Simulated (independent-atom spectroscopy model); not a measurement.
**X-ray reflectivity of AlAs / Si**

Simulated: specular X-ray reflectivity by Parratt recursion with Névot-Croce roughness and Henke factors; no beam divergence or background; θ is the grazing angle of incidence, not 2θ. Photon energy 6930.3 eV; layers from the top.

| layer | density (g/cm³) | thickness (nm) | roughness of its top (nm) |
| --- | --- | --- | --- |
| AlAs | 3.24 | 5.9 | 0.15 |
| Si | 2.33 | substrate | 0.59 |

(θ (°), log₁₀ R): (0.100, -0.01), (0.150, -0.02), (0.200, -0.03), (0.250, -0.09), (0.300, -0.78), (0.350, -1.14), (0.400, -1.41), (0.450, -1.64), (0.500, -1.85), (0.550, -2.06), (0.600, -2.26), (0.650, -2.45), (0.700, -2.65), (0.750, -2.84), (0.800, -3.02), (0.850, -3.17), (0.900, -3.30), (0.950, -3.39), (1.000, -3.46), (1.050, -3.50), (1.100, -3.54), (1.150, -3.58), (1.200, -3.62), (1.250, -3.67), (1.300, -3.73), (1.350, -3.80), (1.400, -3.88), (1.450, -3.96), (1.500, -4.06), (1.550, -4.15), (1.600, -4.24), (1.650, -4.32), (1.700, -4.40), (1.750, -4.46), (1.800, -4.50), (1.850, -4.54), (1.900, -4.57), (1.950, -4.59), (2.000, -4.61), (2.050, -4.64)

The reflectivity stays below one half from 0.3° on. Away from its ends the grid shows no minima deeper than 0.02 in log₁₀ R, and log₁₀ R is -4.6 at 2.05°.
